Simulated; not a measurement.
A run. Input:

Input:
```yaml
crystal:
  lattice:
    - [4.4876521017, 0.0, 0.0]
    - [0.0, 4.4876521017, 0.0]
    - [0.0, 0.0, 6.3065997671]
  atoms:
    - { symbol: Ge, position: [0.0, 0.0, 0.0] }
    - { symbol: Sn, position: [0.5, 0.0, 0.2336703334] }
    - { symbol: Sn, position: [0.5, 0.5, 0.5] }
    - { symbol: Sn, position: [0.0, 0.5, 0.7663296666] }
kpoints:
  mp_grid: { grid: [9, 9, 7] }
basis: { xc_grid: 2 }
hamiltonian:
  xc: pbesol
  pseudopotentials: { paw: { folder: ./paw }, kind: paw }
scf:
  occupations: { method: gaussian, width: 0.05 }
relax:
  f_tol: 0.002
  max_steps: 60
  cell: { stress_tol: 0.008 }
output: { eigenvalues: true }
```

Output (shortened):

```
Pseudopotential: Ge, paw, valence charge 14
Pseudopotential: Sn, paw, valence charge 14
Functional definition: PBEsol
Crystal: 4 atoms, lattice volume = 127.009 Å³
Basis set: ecut = 420 eV, 2477 PW (Γ), exchange–correlation on 60×60×90 points (8 copies of the dense FFT grid, shifted against one another)
Bands: 34, of which v1, the nominal top of the filled ones, is band 28 counted from 1 (27 counted from 0)
Symmetry: 8 space group operations
Space group: P-4m2 (ITA 115), of the structure as read, at distance tolerance 5.0e-5 Å
k-points: 60 of 567 (time reversal used)
SCF iter   1: F=—  HF=-22102.979605 eV  |F-HF|=—  |Δ(HF+E_count)|=         —  Δρ=2.37e-2  dr2=7.44e-1  ethr=3.10e-3  ⟨swp⟩=7.0  Hψ=9488  notcnv=0
preconditioner: auto → Resta (q_TF=auto, 2.380 Å⁻¹)
SCF iter   2: F=—  HF=-22102.868048 eV  |F-HF|=—  |Δ(HF+E_count)|=   1.12e-1  Δρ=1.34e-2  dr2=2.41e-1  ethr=1.33e-3  ⟨swp⟩=2.0  Hψ=2781  notcnv=0  defer=96
SCF iter   3: F=—  HF=-22102.827978 eV  |F-HF|=—  |Δ(HF+E_count)|=   4.01e-2  Δρ=1.47e-3  dr2=3.64e-3  ethr=4.31e-4  ⟨swp⟩=2.0  Hψ=2467  notcnv=0  defer=97
SCF iter   4: F=—  HF=-22102.829224 eV  |F-HF|=—  |Δ(HF+E_count)|=   1.25e-3  Δρ=6.53e-4  dr2=5.70e-4  ethr=6.49e-6  ⟨swp⟩=2.1  Hψ=3619  notcnv=0  defer=97
SCF iter   5: F=—  HF=-22102.829782 eV  |F-HF|=—  |Δ(HF+E_count)|=   5.59e-4  Δρ=2.43e-4  dr2=1.19e-4  ethr=1.02e-6  ⟨swp⟩=2.0  Hψ=3621  notcnv=0  defer=97
SCF iter   6: F=—  HF=-22102.829753 eV  |F-HF|=—  |Δ(HF+E_count)|=   2.96e-5  Δρ=7.11e-5  dr2=7.94e-6  ethr=2.13e-7  ⟨swp⟩=2.0  Hψ=3621  notcnv=0  defer=97
SCF iter   7: F=—  HF=-22102.829737 eV  |F-HF|=—  |Δ(HF+E_count)|=   1.51e-5  Δρ=1.96e-5  dr2=2.90e-7  ethr=1.42e-8  ⟨swp⟩=3.0  Hψ=3639  notcnv=0  defer=97
SCF iter   8: F=-22102.829738 eV  HF=-22102.829738 eV  |F-HF|=1.53e-8  |Δ(HF+E_count)|=   1.00e-6  Δρ=3.59e-6  dr2=1.87e-8  ethr=1.79e-10  ⟨swp⟩=11.2  Hψ=10030  notcnv=0
SCF 1 converged in 8 iterations: F = -22102.829738 eV  dr2 = 1.87e-8
relax step   1: F+E_penalty+E_count = -22102.82973842 eV  Δ(F+E_penalty+E_count) = +0.000e0 eV  max|allowed force component| = 3.424e-3 eV/Å  Δτ_max = 0.0000 Å  P = -0.018 GPa  Ω = 127.009 Å³  (8 SCF iters, dr2 threshold 1.00e-7 eV, accepted)
Crystal: 4 atoms, lattice volume = 126.932 Å³
iter 1 solved again at ethr=2.83e-7 eV; its pass at ethr=3.10e-3 eV (dr2=1.58e-4 eV) is discarded
SCF iter   1: F=—  HF=-22102.830629 eV  |F-HF|=—  |Δ(HF+E_count)|=         —  Δρ=2.66e-4  dr2=6.32e-5  ethr=2.83e-7  ⟨swp⟩=3.0  Hψ=11050  notcnv=0
preconditioner: auto → Resta (q_TF=auto, 2.380 Å⁻¹)
SCF iter   2: F=—  HF=-22102.830619 eV  |F-HF|=—  |Δ(HF+E_count)|=   9.65e-6  Δρ=1.54e-4  dr2=2.14e-5  ethr=1.13e-7  ⟨swp⟩=1.0  Hψ=2040  notcnv=0
SCF iter   3: F=-22102.830621 eV  HF=-22102.830621 eV  |F-HF|=4.62e-8  |Δ(HF+E_count)|=   1.99e-6  Δρ=7.00e-6  dr2=5.21e-8  ethr=1.94e-10  ⟨swp⟩=7.0  Hψ=10185  notcnv=0
SCF 2 converged in 3 iterations: F = -22102.830621 eV  dr2 = 5.21e-8
relax step   2: F+E_penalty+E_count = -22102.83062138 eV  Δ(F+E_penalty+E_count) = -8.830e-4 eV  max|allowed force component| = 1.294e-2 eV/Å  Δτ_max = 0.0018 Å  P = +0.011 GPa  Ω = 126.932 Å³  energy of the carried Pulay correction = +4.513e-6 eV  (3 SCF …
Crystal: 4 atoms, lattice volume = 126.969 Å³
iter 1 solved again at ethr=2.34e-8 eV; its pass at ethr=3.10e-3 eV (dr2=1.31e-5 eV) is discarded
SCF iter   1: F=—  HF=-22102.830592 eV  |F-HF|=—  |Δ(HF+E_count)|=         —  Δρ=1.16e-4  dr2=1.17e-5  ethr=2.34e-8  ⟨swp⟩=3.0  Hψ=10791  notcnv=0
preconditioner: auto → Resta (q_TF=auto, 2.380 Å⁻¹)
SCF iter   2: F=—  HF=-22102.830580 eV  |F-HF|=—  |Δ(HF+E_count)|=   1.14e-5  Δρ=6.61e-5  dr2=3.66e-6  ethr=2.08e-8  ⟨swp⟩=1.0  Hψ=2040  notcnv=0
SCF iter   3: F=—  HF=-22102.830579 eV  |F-HF|=—  |Δ(HF+E_count)|=   1.30e-6  Δρ=6.01e-6  dr2=1.08e-7  ethr=6.54e-9  ⟨swp⟩=1.9  Hψ=2365  notcnv=0
SCF iter   4: F=-22102.830579 eV  HF=-22102.830579 eV  |F-HF|=6.01e-9  |Δ(HF+E_count)|=   1.30e-8  Δρ=2.61e-6  dr2=8.80e-9  ethr=1.87e-11  ⟨swp⟩=7.2  Hψ=9324  notcnv=0
SCF 3 converged in 4 iterations: F = -22102.830579 eV  dr2 = 8.80e-9
relax step   3: F+E_penalty+E_count = -22102.83057901 eV  Δ(F+E_penalty+E_count) = +4.237e-5 eV  max|allowed force component| = 2.489e-2 eV/Å  Δτ_max = 0.0035 Å  P = -0.010 GPa  Ω = 126.969 Å³  energy of the carried Pulay correction = +2.317e-6 eV  (4 SCF …
Crystal: 4 atoms, lattice volume = 126.951 Å³
iter 1 solved again at ethr=9.37e-9 eV; its pass at ethr=3.10e-3 eV (dr2=5.25e-6 eV) is discarded
SCF iter   1: F=—  HF=-22102.830655 eV  |F-HF|=—  |Δ(HF+E_count)|=         —  Δρ=7.51e-5  dr2=4.85e-6  ethr=9.37e-9  ⟨swp⟩=3.0  Hψ=10779  notcnv=0
preconditioner: auto → Resta (q_TF=auto, 2.380 Å⁻¹)
SCF iter   2: F=—  HF=-22102.830642 eV  |F-HF|=—  |Δ(HF+E_count)|=   1.34e-5  Δρ=4.29e-5  dr2=1.49e-6  ethr=8.67e-9  ⟨swp⟩=1.0  Hψ=2040  notcnv=0
SCF iter   3: F=—  HF=-22102.830642 eV  |F-HF|=—  |Δ(HF+E_count)|=   4.42e-8  Δρ=3.95e-6  dr2=4.74e-8  ethr=2.66e-9  ⟨swp⟩=1.9  Hψ=2346  notcnv=0
SCF iter   4: F=—  HF=-22102.830642 eV  |F-HF|=—  |Δ(HF+E_count)|=   7.97e-9  Δρ=1.65e-6  dr2=3.64e-9  ethr=8.46e-11  ⟨swp⟩=2.0  Hψ=3718  notcnv=0
SCF iter   5: F=—  HF=-22102.830642 eV  |F-HF|=—  |Δ(HF+E_count)|=   2.76e-9  Δρ=5.44e-7  dr2=5.58e-10  ethr=6.50e-12  ⟨swp⟩=2.0  Hψ=3718  notcnv=0
SCF iter   6: F=—  HF=-22102.830642 eV  |F-HF|=—  |Δ(HF+E_count)|=  1.75e-10  Δρ=1.86e-7  dr2=6.30e-11  ethr=1.00e-12  ⟨swp⟩=2.0  Hψ=3718  notcnv=0
SCF iter   7: F=—  HF=-22102.830642 eV  |F-HF|=—  |Δ(HF+E_count)|=  4.00e-11  Δρ=5.12e-8  dr2=4.73e-12  ethr=1.00e-12  ⟨swp⟩=1.0  Hψ=2041  notcnv=0
SCF iter   8: F=-22102.830642 eV  HF=-22102.830642 eV  |F-HF|=3.64e-12  |Δ(HF+E_count)|=  1.46e-11  Δρ=1.72e-8  dr2=4.32e-13  ethr=1.00e-12  ⟨swp⟩=6.0  Hψ=7757  notcnv=0
SCF 4 converged in 8 iterations: F = -22102.830642 eV  dr2 = 4.32e-13
relax step   4: F+E_penalty+E_count = -22102.83064190 eV  Δ(F+E_penalty+E_count) = -2.052e-5 eV  max|allowed force component| = 2.649e-4 eV/Å  Δτ_max = 0.0012 Å  P = +0.002 GPa  Ω = 126.951 Å³  energy of the carried Pulay correction = +3.420e-6 eV  (8 SCF iters, accepted)
Crystal: 4 atoms, lattice volume = 126.951 Å³
iter 1 solved again at ethr=2.70e-7 eV; its pass at ethr=3.10e-3 eV (dr2=1.51e-4 eV) is discarded
SCF iter   1: F=—  HF=-22102.830649 eV  |F-HF|=—  |Δ(HF+E_count)|=         —  Δρ=1.98e-5  dr2=1.21e-8  ethr=2.70e-7  ⟨swp⟩=3.7  Hψ=14475  notcnv=0
preconditioner: auto → Resta (q_TF=auto, 2.380 Å⁻¹)
SCF iter   2: F=—  HF=-22102.830639 eV  |F-HF|=—  |Δ(HF+E_count)|=   1.02e-5  Δρ=9.96e-6  dr2=3.11e-9  ethr=2.17e-11  ⟨swp⟩=3.1  Hψ=4318  notcnv=0
SCF iter   3: F=—  HF=-22102.830641 eV  |F-HF|=—  |Δ(HF+E_count)|=   1.84e-6  Δρ=7.33e-7  dr2=1.70e-10  ethr=5.56e-12  ⟨swp⟩=2.9  Hψ=3796  notcnv=0
SCF iter   4: F=—  HF=-22102.830641 eV  |F-HF|=—  |Δ(HF+E_count)|=   6.37e-9  Δρ=1.39e-7  dr2=1.34e-11  ethr=1.00e-12  ⟨swp⟩=2.0  Hψ=3709  notcnv=0
SCF iter   5: F=—  HF=-22102.830641 eV  |F-HF|=—  |Δ(HF+E_count)|=  7.28e-12  Δρ=4.70e-8  dr2=1.37e-12  ethr=1.00e-12  ⟨swp⟩=1.0  Hψ=2040  notcnv=0
SCF iter   6: F=-22102.830641 eV  HF=-22102.830641 eV  |F-HF|=3.64e-12  |Δ(HF+E_count)|=  3.64e-12  Δρ=1.25e-8  dr2=1.02e-13  ethr=1.00e-12  ⟨swp⟩=5.6  Hψ=8088  notcnv=0
SCF 5 converged in 6 iterations: F = -22102.830641 eV  dr2 = 1.02e-13
relax step   5: F+E_penalty+E_count = -22102.83064113 eV  Δ(F+E_penalty+E_count) = +7.692e-7 eV  max|allowed force component| = 2.644e-4 eV/Å  Δτ_max = 0.0000 Å  P = +0.002 GPa  Ω = 126.951 Å³  stress off target by 5.21e-3 GPa  SCF on the basis re-selected at …
basis re-selected at this cell: Δ(F+E_penalty+E_count) = +7.692e-7 eV, ΔP =  0.000 GPa vs the last step
the relaxation is at rest under the 8 symmetry operations that the run kept from its start: a minimum is not shown …
SCF converged after 6 iterations
Stability not checked: this state was not tested for a lower state beside it, because too few of the mixer's solves of this state at the end of the SCF gave a …
Free energy (F): -22102.830641 eV
Harris-Foulkes:  -22102.830641 eV  (|F-HF|=3.64e-12)
Internal energy: -22102.830281 eV  (E = F + TS)
E sigma→0 (E₀):  -22102.830461 eV
Entropy (-TS):   -0.000360 eV (-0.090 meV/atom)
Fermi energy:    7.538085 eV
--- Per-component energies (eV) ---
  E_band       = -537.283241
  E_kinetic    = 597.752814
  E_local      = -6295.605819  (includes V_loc(G=0)·N_el)
  E_nonlocal   = 659.091678
  E_hartree    = 3034.829593
  E_xc         = -444.383639
  E_vxc        = -305.388775  (∫ρ·V_xc dr)
  E_paw        = -14860.390798  (= ΣΔE_a)
  E_vpaw       = -1262.793213  (= ΣTr[D̂ρ^β])
  E_aug_tail   = 0.000881  (compensation charges beyond the density's cutoff)
  E_ewald      = -4795.897448
  E_core_change = 1.772456  (= ΣΔE_core)
  E_smearing   = -0.000360  (= −TS)
  E_closure    =  0.000000  (closes the sum)
  Σ components = -22102.830641   (vs F -22102.830641, Δ=0.00e0)
  [band-id]    e_kinetic+e_local+e_nonlocal+2·e_hartree+e_vxc+e_vpaw+e_augmentation_tail = -537.283248   (vs E_band -537.283241, Δ=-6.68e-6)
--- Forces (eV/Å), atoms counted from 1 ---
  atom   1  Ge     0.00000000     0.00000000     0.00000000
  atom   2  Sn     0.00000000     0.00000000    -0.00026441
  atom   3  Sn     0.00000000     0.00000000     0.00000000
  atom   4  Sn     0.00000000     0.00000000     0.00026441
  max |Σ_I F_I| component: 4.16e-17 eV/Å
--- Stress (GPa, compression-positive) ---
       -0.000250       0.000000       0.000000
        0.000000      -0.000250       0.000000
        0.000000       0.000000       0.005210
  P = ⅓ Tr σ = 0.0016 GPa (0.016 kbar)
--- Band table (eV; the first three rows and the last of 60) ---
  k-point 0: bands = ["-17.0105", "-17.0076", "-17.0076", "-16.9927", "-16.9920", "-13.9791", "-13.9791", "-13.8946", "-13.8835", "-13.8232", "-13.7848", "-13.7826", "-13.7826", "-13.7731", "-13.7522", "-13.5801", "-13.5781", "-13.5487", "-13.4872", …
  k-point 1: bands = ["-17.0105", "-17.0076", "-17.0076", "-16.9927", "-16.9920", "-13.9793", "-13.9793", "-13.8956", "-13.8819", "-13.8229", "-13.7859", "-13.7820", "-13.7820", "-13.7729", "-13.7525", "-13.5800", "-13.5782", "-13.5483", "-13.4876", …
  k-point 2: bands = ["-17.0106", "-17.0076", "-17.0076", "-16.9927", "-16.9920", "-13.9799", "-13.9799", "-13.8966", "-13.8794", "-13.8224", "-13.7869", "-13.7805", "-13.7805", "-13.7738", "-13.7533", "-13.5798", "-13.5784", "-13.5475", "-13.4886", …
  k-point 59: bands = ["-17.0115", "-17.0087", "-17.0086", "-16.9922", "-16.9907", "-13.9826", "-13.9235", "-13.9174", "-13.8303", "-13.8047", "-13.7993", "-13.7642", "-13.7638", "-13.7599", "-13.7575", "-13.6433", "-13.5974", "-13.5393", "-13.5328", …
--- Relaxed structure (4 steps of the walk, 3 accepted, 1 SCFs on fresh bases) ---
  F+E_penalty+E_count = -22102.83064113 eV   max|allowed force component| = 2.644e-4 eV/Å   (the final SCF, on the basis selected at the relaxed cell)
  cell:  # Å, volume = 126.9506 Å³
    - [4.472424564191968, 0.0, 0.0]
    - [0.0, 4.472424564191968, 0.0]
    - [0.0, 0.0, 6.346712399671082]
  atoms:
    - { symbol: Ge, position: [-1.1591269220898192e-69, 0.0, 0.0] }
    - { symbol: Sn, position: [0.49999999999999994, 0.0, 0.23377369632449083] }
    - { symbol: Sn, position: [0.49999999999999994, 0.49999999999999994, 0.5] }
    - { symbol: Sn, position: [0.0, 0.49999999999999994, 0.7662263036755089] }
```

Cost: very roughly 80 core-seconds on shared cores.

The start of the workflow was typed in or built on a structure type; neither database checked (COD, Materials Project) lists it. Its standing as an ambient phase is unchecked. The PBEsol relaxation kept the symmetry of its start; its stability against distortions is not shown here. Scalar-relativistic: spin–orbit coupling is off unless named, which matters more the heavier the elements.

Potentials: the earlier of the program's two PAW sets. The files were generated under PBE; for other functionals the program regenerates the frozen cores, and for LDA and PBEsol the local potential too.

The program is a plane-wave DFT code.
